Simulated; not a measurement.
Relaxed-ion elastic tensor of AgI (wurtzite, P6_3mc) in GPa (Voigt order), DFT-PBEsol with PAW potentials; density 5.81 g/cm³, 33.55 Å³ per atom.

```
42.8  30.8  27.8   0.0   0.0   0.0
30.8  42.8  27.8   0.0   0.0   0.0
27.8  27.8  48.2   0.0   0.0   0.0
 0.0   0.0   0.0   5.4   0.0   0.0
 0.0   0.0   0.0   0.0   5.4   0.0
 0.0   0.0   0.0   0.0   0.0   6.0
```

Q: Is the crystal mechanically stable?

A: Yes: the smallest eigenvalue of C is 5.4 GPa.

Q: Work out the Voigt, Reuss and Hill averages.

A: K_V = 34.1, K_R = 34.0, K_H = 34.0; G_V = 6.5, G_R = 6.2, G_H = 6.4 GPa.

Q: Give Young's modulus, Poisson's ratio, Pugh's ratio and the universal anisotropy index.

A: E = 9KG/(3K + G) = 18.0 GPa; ν = 0.41; K/G = 5.34 (ductile by the Pugh limit of 1.75); A_U = 5G_V/G_R + K_V/K_R − 6 = 0.25.

Q: Estimate the sound speeds and the Debye temperature.

A: v_l = √((K + 4G/3)/ρ) = 2710 m/s, v_t = √(G/ρ) = 1050 m/s, mean 1190 m/s; Θ = (h/k)(3n/4πV)^(1/3) v_m = 110 K.

Q: Solve the Christoffel equation for the three sound speeds along x, y, z.

A: Eigenvalues of C_ijkl n_j n_l equal ρv² (piezoelectric stiffening left out). In km/s, slowest first: x 0.97, 1.02, 2.71; y 0.97, 1.02, 2.71; z 0.97, 0.97, 2.88.

Q: How much does each axis shrink under pressure?

A: Linear compressibilities β_i = Σ_j S_ij (j = 1 to 3): x 10, y 10, z 9.0 per TPa.

The PBEsol relaxation kept the symmetry of its start. No spin polarisation was allowed. Spin–orbit coupling is left out wherever it is not named.

Potentials: the earlier of the program's two PAW sets. The files were generated under PBE; for other functionals the program regenerates the frozen cores, and for LDA and PBEsol the local potential too.
